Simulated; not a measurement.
Input:

Input:
```yaml
crystal:
  lattice:
    - [3.0906933674, 0.0, 0.0]
    - [0.0, 3.0906933674, 0.0]
    - [0.0, 0.0, 3.0906933674]
  atoms:
    - { symbol: Ti, position: [0.5, 0.5, 0.5] }
    - { symbol: Tc, position: [0.0, 0.0, 0.0] }
kpoints:
  mp_grid: { grid: [13, 13, 13] }
hamiltonian:
  xc: r2scan
  pseudopotentials: { kind: paw }
scf:
  occupations: { method: gaussian, width: 0.1 }
relax:
  f_tol: 0.01
  max_steps: 60
  cell: { stress_tol: 0.015 }
output: { eigenvalues: true }
```

Output (shortened):

```
Pseudopotential: Ti, paw, valence charge 12
Pseudopotential: Tc, paw, valence charge 15
Functional definition: r2SCAN
Crystal: 2 atoms, lattice volume = 29.523 Å³
Basis set: ecut = 500 eV, 739 PW (Γ), exchange–correlation on 96×96×96 points (64 copies of the dense FFT grid, shifted against one another)
Bands: 18, of which v1, the nominal top of the filled ones, is band 14 counted from 1 (13 counted from 0)
Symmetry: 48 space group operations
Space group: Pm-3m (ITA 221), of the structure as read, at distance tolerance 3.1e-5 Å
k-points: 84 of 2197
SCF iter   1: F=—  HF=-7915.257292 eV  |F-HF|=—  |Δ(HF+E_count)|=         —  Δρ=6.67e-2  dr2=1.07e0  dr2_τ=8.01e-2  ethr=3.10e-3  ⟨swp⟩=4.3  Hψ=6000  notcnv=0
preconditioner: auto → none
SCF iter   2: F=—  HF=-7915.063454 eV  |F-HF|=—  |Δ(HF+E_count)|=   1.94e-1  Δρ=3.15e-2  dr2=2.05e-1  dr2_τ=1.73e-2  ethr=3.10e-3  ⟨swp⟩=2.6  Hψ=3148  notcnv=0  defer=11
SCF iter   3: F=—  HF=-7915.061888 eV  |F-HF|=—  |Δ(HF+E_count)|=   1.57e-3  Δρ=1.57e-2  dr2=1.19e-1  dr2_τ=1.57e-2  ethr=7.58e-4  ⟨swp⟩=2.0  Hψ=2833  notcnv=0  defer=11
SCF iter   4: F=—  HF=-7915.090036 eV  |F-HF|=—  |Δ(HF+E_count)|=   2.81e-2  Δρ=2.79e-2  dr2=3.86e-1  dr2_τ=4.62e-2  ethr=4.40e-4  ⟨swp⟩=2.2  Hψ=2356  notcnv=0  defer=11  recentre
SCF iter   5: F=—  HF=-7915.054107 eV  |F-HF|=—  |Δ(HF+E_count)|=   3.59e-2  Δρ=1.72e-3  dr2=3.62e-4  dr2_τ=7.31e-5  ethr=4.40e-4  ⟨swp⟩=2.0  Hψ=2415  notcnv=0  defer=10
SCF iter   6: F=—  HF=-7915.054338 eV  |F-HF|=—  |Δ(HF+E_count)|=   2.31e-4  Δρ=1.18e-3  dr2=7.41e-4  dr2_τ=7.47e-5  ethr=1.34e-6  ⟨swp⟩=2.0  Hψ=2675  notcnv=0  defer=10
SCF iter   7: F=—  HF=-7915.054264 eV  |F-HF|=—  |Δ(HF+E_count)|=   7.42e-5  Δρ=5.65e-5  dr2=4.40e-7  dr2_τ=5.18e-8  ethr=1.34e-6  ⟨swp⟩=2.0  Hψ=1700  notcnv=0  defer=10
SCF iter   8: F=—  HF=-7915.054264 eV  |F-HF|=—  |Δ(HF+E_count)|=   5.34e-7  Δρ=7.22e-6  dr2=1.06e-8  dr2_τ=2.59e-9  ethr=3.70e-10  ⟨swp⟩=5.9  Hψ=6442  notcnv=0
SCF iter   9: F=-7915.054264 eV  HF=-7915.054264 eV  |F-HF|=7.28e-12  |Δ(HF+E_count)|=   5.66e-9  Δρ=6.08e-7  dr2=7.60e-11  dr2_τ=2.43e-11  ethr=3.93e-11  ⟨swp⟩=2.0  Hψ=4416  notcnv=0
SCF 1 converged in 9 iterations: F = -7915.054264 eV  dr2 = 7.60e-11
relax step   1: F+E_penalty+E_count = -7915.05426446 eV  Δ(F+E_penalty+E_count) = +0.000e0 eV  max|allowed force component| = 0.0 eV/Å  Δτ_max = 0.0000 Å  P = -0.055 GPa  Ω = 29.523 Å³  (9 SCF iters, dr2 threshold 1.00e-7 eV, accepted)
Crystal: 2 atoms, lattice volume = 29.509 Å³
iter 1 solved again at ethr=6.24e-9 eV; its pass at ethr=3.10e-3 eV (dr2=1.68e-6 eV) is discarded
SCF iter   1: F=—  HF=-7915.054261 eV  |F-HF|=—  |Δ(HF+E_count)|=         —  Δρ=6.11e-5  dr2=1.57e-6  dr2_τ=1.11e-5  ethr=6.24e-9  ⟨swp⟩=2.0  Hψ=8129  notcnv=0
preconditioner: auto → none
SCF iter   2: F=—  HF=-7915.054274 eV  |F-HF|=—  |Δ(HF+E_count)|=   1.28e-5  Δρ=1.85e-4  dr2=1.81e-5  dr2_τ=2.71e-6  ethr=5.80e-9  ⟨swp⟩=2.1  Hψ=2665  notcnv=0  recentre
SCF iter   3: F=—  HF=-7915.054272 eV  |F-HF|=—  |Δ(HF+E_count)|=   1.87e-6  Δρ=1.07e-5  dr2=1.12e-8  dr2_τ=7.85e-9  ethr=5.80e-9  ⟨swp⟩=2.2  Hψ=2139  notcnv=0
SCF iter   4: F=-7915.054272 eV  HF=-7915.054272 eV  |F-HF|=1.13e-8  |Δ(HF+E_count)|=   1.67e-8  Δρ=7.63e-6  dr2=6.70e-9  dr2_τ=1.89e-9  ethr=2.83e-11  ⟨swp⟩=4.0  Hψ=4484  notcnv=0
SCF 2 converged in 4 iterations: F = -7915.054272 eV  dr2 = 6.70e-9
relax step   2: F+E_penalty+E_count = -7915.05427223 eV  Δ(F+E_penalty+E_count) = -7.769e-6 eV  max|allowed force component| = 0.0 eV/Å  Δτ_max = 0.0000 Å  P = +0.053 GPa  Ω = 29.509 Å³  energy of the carried Pulay correction = +7.641e-6 eV  (4 SCF iters, dr2 …
Crystal: 2 atoms, lattice volume = 29.516 Å³
iter 1 solved again at ethr=1.30e-9 eV; its pass at ethr=3.10e-3 eV (dr2=3.52e-7 eV) is discarded
SCF iter   1: F=—  HF=-7915.054267 eV  |F-HF|=—  |Δ(HF+E_count)|=         —  Δρ=2.79e-5  dr2=3.28e-7  dr2_τ=2.64e-6  ethr=1.30e-9  ⟨swp⟩=2.0  Hψ=8156  notcnv=0
preconditioner: auto → none
SCF iter   2: F=—  HF=-7915.054270 eV  |F-HF|=—  |Δ(HF+E_count)|=   2.92e-6  Δρ=8.51e-5  dr2=3.80e-6  dr2_τ=5.70e-7  ethr=1.21e-9  ⟨swp⟩=2.1  Hψ=2665  notcnv=0  recentre
SCF iter   3: F=-7915.054270 eV  HF=-7915.054270 eV  |F-HF|=7.00e-11  |Δ(HF+E_count)|=   3.89e-7  Δρ=1.21e-6  dr2=1.70e-10  dr2_τ=1.38e-9  ethr=2.60e-11  ⟨swp⟩=3.0  Hψ=6159  notcnv=0
SCF 3 converged in 3 iterations: F = -7915.054270 eV  dr2 = 1.70e-10
relax step   3: F+E_penalty+E_count = -7915.05426968 eV  Δ(F+E_penalty+E_count) = +2.554e-6 eV  max|allowed force component| = 0.0 eV/Å  Δτ_max = 0.0000 Å  P =  0.000 GPa  Ω = 29.516 Å³  energy of the carried Pulay correction = +3.902e-6 eV  (3 SCF iters, dr2 …
Crystal: 2 atoms, lattice volume = 29.516 Å³
iter 1 solved again at ethr=8.26e-10 eV; its pass at ethr=3.10e-3 eV (dr2=2.23e-7 eV) is discarded
SCF iter   1: F=—  HF=-7915.054260 eV  |F-HF|=—  |Δ(HF+E_count)|=         —  Δρ=2.24e-6  dr2=2.76e-10  dr2_τ=1.66e-9  ethr=8.26e-10  ⟨swp⟩=4.0  Hψ=11595  notcnv=0
preconditioner: auto → none
SCF iter   2: F=—  HF=-7915.054260 eV  |F-HF|=—  |Δ(HF+E_count)|=  5.77e-10  Δρ=1.27e-6  dr2=3.79e-10  dr2_τ=1.05e-10  ethr=1.02e-12  ⟨swp⟩=2.0  Hψ=2649  notcnv=0
SCF iter   3: F=—  HF=-7915.054260 eV  |F-HF|=—  |Δ(HF+E_count)|=  2.66e-10  Δρ=2.29e-6  dr2=2.46e-9  dr2_τ=3.06e-10  ethr=1.02e-12  ⟨swp⟩=2.9  Hψ=2598  notcnv=0  recentre
SCF iter   4: F=—  HF=-7915.054260 eV  |F-HF|=—  |Δ(HF+E_count)|=  2.18e-10  Δρ=2.47e-7  dr2=4.01e-12  dr2_τ=3.41e-12  ethr=1.02e-12  ⟨swp⟩=2.1  Hψ=2051  notcnv=0
SCF iter   5: F=-7915.054260 eV  HF=-7915.054260 eV  |F-HF|=1.82e-12  |Δ(HF+E_count)|=  5.46e-12  Δρ=3.34e-8  dr2=1.54e-13  dr2_τ=4.77e-14  ethr=1.00e-12  ⟨swp⟩=4.6  Hψ=5337  notcnv=0
SCF 4 converged in 5 iterations: F = -7915.054260 eV  dr2 = 1.54e-13
relax step   4: F+E_penalty+E_count = -7915.05426008 eV  Δ(F+E_penalty+E_count) = +9.600e-6 eV  max|allowed force component| = 0.0 eV/Å  Δτ_max = 0.0000 Å  P =  0.000 GPa  Ω = 29.516 Å³  stress off target by 9.05e-5 GPa  SCF on the basis re-selected at this …
basis re-selected at this cell: Δ(F+E_penalty+E_count) = +9.600e-6 eV, ΔP = +0.000 GPa vs the last step
the relaxation is at rest under the 48 symmetry operations that the run kept from its start: a minimum is not shown …
SCF converged after 5 iterations
Stability not checked: this state was not tested for a lower state beside it, because too few of the mixer's solves of this state at the end of the SCF gave a …
Free energy (F): -7915.054260 eV
Harris-Foulkes:  -7915.054260 eV  (|F-HF|=1.82e-12)
Internal energy: -7915.047227 eV  (E = F + TS)
E sigma→0 (E₀):  -7915.050744 eV
Entropy (-TS):   -0.007033 eV (-3.517 meV/atom)
Fermi energy:    18.349389 eV
--- Per-component energies (eV) ---
  E_band       = -219.810394
  E_kinetic    = 899.756549
  E_local      = -1950.540714  (includes V_loc(G=0)·N_el)
  E_nonlocal   = 290.676445
  E_hartree    = 637.069752
  E_xc         = -328.786095
  E_vxc        = -467.155259  (∫ρ·V_xc dr)
  E_paw        = -4351.018071  (= ΣΔE_a)
  E_vpaw       = -298.535782  (= ΣTr[D̂ρ^β])
  E_aug_tail   = 0.000065  (compensation charges beyond the density's cutoff)
  E_vtau       = 31.848789  (kinetic-family band-sum trace: ∫τ·v_τ [+ j·A + Jᵃ·Aᵃ] dr)
  E_ewald      = -3111.708160
  E_core_change = -0.496999  (= ΣΔE_core)
  E_smearing   = -0.007033  (= −TS)
  E_closure    = 0.000000  (closes the sum)
  Σ components = -7915.054260   (vs F -7915.054260, Δ=0.00e0)
  [band-id]    e_kinetic+e_local+e_nonlocal+2·e_hartree+e_vxc+e_vpaw+e_augmentation_tail+e_vtau = -219.810402   (vs E_band -219.810394, Δ=-8.39e-6)
--- Forces (eV/Å), atoms counted from 1 ---
  atom   1  Ti     0.00000000     0.00000000     0.00000000
  atom   2  Tc     0.00000000     0.00000000     0.00000000
  max |Σ_I F_I| component: 0.0 eV/Å
--- Stress (GPa, compression-positive) ---
       -0.000090       0.000000       0.000000
        0.000000      -0.000090       0.000000
        0.000000       0.000000      -0.000090
  P = ⅓ Tr σ = -0.0001 GPa (-0.001 kbar)
--- Band table (eV; the first three rows and the last of 84) ---
  k-point 0: bands = ["-49.6680", "-40.2234", "-20.9155", "-20.9155", "-20.9155", "-15.3049", "-15.3049", "-15.3049", "11.5422", "14.1977", "14.1977", "18.1263", "18.1263", "18.1263", "21.2515", "21.2515", "22.8804", "22.8804"]
  k-point 1: bands = ["-49.6668", "-40.2227", "-20.9273", "-20.9131", "-20.9131", "-15.3203", "-15.3061", "-15.3061", "11.6725", "14.2638", "14.2961", "18.1031", "18.1031", "18.1736", "21.1168", "21.2979", "22.6193", "22.6193"]
  k-point 2: bands = ["-49.6635", "-40.2206", "-20.9598", "-20.9064", "-20.9064", "-15.3629", "-15.3095", "-15.3095", "12.0501", "14.4589", "14.5735", "18.0433", "18.0433", "18.3126", "20.7351", "21.4288", "22.0079", "22.0079"]
  k-point 83: bands = ["-49.6110", "-40.1659", "-21.0795", "-21.0774", "-21.0774", "-15.5229", "-15.5229", "-15.5192", "15.6659", "15.7436", "15.7436", "17.7507", "17.7567", "17.7567", "20.9240", "20.9240", "22.3512", "22.3512"]
--- Relaxed structure (3 steps of the walk, 3 accepted, 1 SCFs on fresh bases) ---
  F+E_penalty+E_count = -7915.05426008 eV   max|allowed force component| = 0.0 eV/Å   (the final SCF, on the basis selected at the relaxed cell)
  cell:  # Å, volume = 29.5159 Å³
    - [3.0904290258142533, 0.0, 0.0]
    - [0.0, 3.0904290258142533, 0.0]
    - [0.0, 0.0, 3.0904290258142533]
  atoms:
    - { symbol: Ti, position: [0.5, 0.5, 0.5] }
    - { symbol: Tc, position: [0.0, 0.0, 0.0] }
```

Cost: roughly 26 core-seconds on shared cores.

The workflow started from a Materials Project entry (that database holds measured and hypothetical structures alike); the Crystallography Open Database files this formula in space group No. 221, but the cells were not matched. Whether it is the stable phase at ambient conditions was not checked. The r²SCAN relaxation kept the symmetry of its start; whether a distortion lowers the energy is not shown. The run is not spin-polarised. Spin–orbit coupling is left out wherever it is not named.

Potentials: the later of the program's two PAW sets.

The program is a plane-wave DFT code.
